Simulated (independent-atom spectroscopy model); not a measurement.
Simulated for a thin foil from relativistic binary-encounter-Bethe cross sections with tabulated yields, Coster-Kronig feeding and branching; no absorption or detector response. Only a fixed set of main lines is modelled (Kα, Kβ; from Sc Lℓ, Lη, Lα, Lβ1-4,6,15, Lγ1-3; from Gd Mα and Mβ, which are rough), and Siegbahn partners within 80 eV are merged at their weighted mean. Lines under 0.5 % are left out. Conditions: 300 keV beam, spectrum up to 40 keV.

Task: Every element of the compound shows at least one peak. Which elements are present, and in what ratio?

| energy (keV) | relative intensity |
| --- | --- |
| 0.395 | 8.7 |
| 0.401 | 3.1 |
| 0.452 | 21.2 |
| 0.458 | 7.8 |
| 0.525 | 95.5 |
| 0.529 | 2.9 |
| 1.041 | 66.3 |
| 4.509 | 100.0 |
| 4.932 | 13.0 |

In this model the signal per atom, relative to the largest, is 1.00 for the peak at 4.509, 0.477 for the peak at 0.525, 0.663 for the peak at 1.041.

Result: NaTiO₂. Assignments: 0.395 Ti Lℓ, 0.401 Ti Lη, 0.452 Ti Lα1,2, 0.458 Ti Lβ1, 0.525 O Kα1,2, 0.529 Ti Lβ3,4, 1.041 Na Kα1,2, 4.509 Ti Kα1,2, 4.932 Ti Kβ1,3. Intensity over signal per atom gives Ti 100.0/1.00 ≈ 100, O 95.5/0.477 ≈ 200, Na 66.3/0.663 ≈ 100, in the ratio 1 : 2 : 1.
